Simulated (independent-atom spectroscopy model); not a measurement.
**X-ray reflectivity of Ru / InSb / Si**

Simulated: specular X-ray reflectivity by Parratt recursion with Névot-Croce roughness and Henke factors; no beam divergence or background; θ is the grazing angle of incidence, not 2θ. Photon energy 10000 eV; layers from the top.

| layer | density (g/cm³) | thickness (nm) | roughness of its top (nm) |
| --- | --- | --- | --- |
| Ru | 11.93 | 5.2 | 0.26 |
| InSb | 5.16 | 2.09 | 0.41 |
| Si | 2.33 | substrate | 0.7 |

(θ (°), log₁₀ R): (0.100, -0.01), (0.150, -0.02), (0.200, -0.07), (0.250, -0.13), (0.300, -0.22), (0.350, -0.34), (0.400, -0.51), (0.450, -0.73), (0.500, -1.00), (0.550, -1.31), (0.600, -1.67), (0.650, -2.08), (0.700, -2.51), (0.750, -2.83), (0.800, -2.89), (0.850, -2.81), (0.900, -2.74), (0.950, -2.71), (1.000, -2.71), (1.050, -2.75), (1.100, -2.82), (1.150, -2.92), (1.200, -3.07), (1.250, -3.26), (1.300, -3.51), (1.350, -3.81), (1.400, -4.10), (1.450, -4.18), (1.500, -4.05), (1.550, -3.91), (1.600, -3.81), (1.650, -3.78), (1.700, -3.79), (1.750, -3.85), (1.800, -3.94), (1.850, -4.08), (1.900, -4.25), (1.950, -4.45), (2.000, -4.66), (2.050, -4.81), (2.100, -4.87), (2.150, -4.84), (2.200, -4.77), (2.250, -4.73), (2.300, -4.71), (2.350, -4.72), (2.400, -4.76), (2.450, -4.83), (2.500, -4.92), (2.550, -5.04), (2.600, -5.17), (2.650, -5.31), (2.700, -5.43), (2.750, -5.51), (2.800, -5.54), (2.850, -5.54), (2.900, -5.54), (2.950, -5.53), (3.000, -5.55), (3.050, -5.58)

The reflectivity stays below one half from 0.35° on. Away from its ends the grid shows 3 minima deeper than 0.02 in log₁₀ R, and log₁₀ R is -5.6 at 3.05°.
